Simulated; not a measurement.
Ta2F2N:
```xyz
5
Lattice="2.9201 0.0000 0.0000 -1.4600 2.5289 0.0000 0.0000 0.0000 38.0000" Properties=species:S:1:pos:R:3 pbc="T T F"
F      0.0000     0.0000    16.1460
Ta     1.4600     0.8430    17.6245
N      0.0000     0.0000    19.0000
Ta     0.0000     1.6859    20.3755
F      0.0000     0.0000    21.8540
```
The layer is periodic in x and y and isolated along z.

Relaxed with r²SCAN+D4. Special points in fractions of this cell's reciprocal vectors: Γ (0.000, 0.000, 0.000); M (0.500, 0.000, 0.000); K (0.333, 0.333, 0.000).

### Question
List the band energies nearest the Fermi level at these points for plane-wave PAW r²SCAN+D4.

### Answer
In eV from the Fermi level; about four levels below and three above (degenerate sets whole), none deeper than 8.9 eV; points with the same levels are listed once.

```tsv
k	below	above
Γ	-3.93 -1.13 -1.13 -0.83	0.36 1.06 1.06
M	-7.60 -6.52 -4.58 -1.62	1.03 2.19 2.31
K	-8.09 -8.09 -7.68 -2.03 -2.03	1.14 1.53 1.53
```

Space group P-3m1 (M2XT2 MXene (hcp sites)-type). The layer was typed in or built on a layer type; whether it exists free-standing was not checked. The cell was relaxed with r²SCAN+D4 under the symmetry of its start; its stability against distortions is not shown here. The workflow began spin-polarised and lost its moments. Scalar-relativistic: spin–orbit coupling is off unless named, which matters more the heavier the elements.

Potentials: the later of the program's two PAW sets.
